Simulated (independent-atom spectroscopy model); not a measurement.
Calculated core-loss signals from Born partial cross sections, each subshell integrated from its own tabulated edge; fine structure, white lines and giant resonances are missing. Listed are K, p, d and f edges from 35 to 3200 eV; where a pair is split by more than 0.35 of the window only the lower edge is given, and overlap of windows is ignored. Conditions: 100 keV beam, collection semi-angle 20 mrad, window 50 eV.

Q: Which composition gives this spectrum?

```csv
edge (eV),relative intensity
51,100.0
335,5.1
454,3.7
532,0.95
```

In this model the signal per atom, relative to the largest, is 1.00 for the peak at 51, 0.0557 for the peak at 454.

A. TiPd₂
B. Ti₂Pd
C. Ti₂Pd₃
D. Ti₄Pd

A: C. Assignments: 51 Pd N2,3, 335 Pd M4,5, 454 Ti L2,3, 532 Pd M3. Intensity over signal per atom gives Pd 100.0/1.00 ≈ 100, Ti 3.7/0.0557 ≈ 67, in the ratio 3 : 2.
